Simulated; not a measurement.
Here is the system:

NbAu$_{2}$ in space group P6/mmm (No. 191; Au on 2d, Nb on 1a), a = b = 4.6908 Å, c = 2.7615 Å, α = β = 90.00°, γ = 120.00°.

This is the PBE-relaxed structure.

Problem. All from DFT-PBE with PAW potentials, unless another level is named. Give the formation energy from the elements (no fitted shifts).

Solution. -0.16 eV/atom.

Problem. Give the density of states at the Fermi level.

Solution. 0.30 states/eV per atom (mean over ±0.08 eV).

The workflow started from an entry of the Crystallography Open Database (COD). Whether it is the stable phase at ambient conditions was not checked. Symmetry was held in the PBE relaxation; its stability against distortions is not shown here. No spin polarisation was allowed. Axis ratios of metals converge slowly with the k-mesh, so a and c are less sure than the volume. The references are the lowest solids computed at this level, not always the standard phases. Scalar-relativistic: spin–orbit coupling is off unless named, which matters more the heavier the elements.

Potentials: the later of the program's two PAW sets.
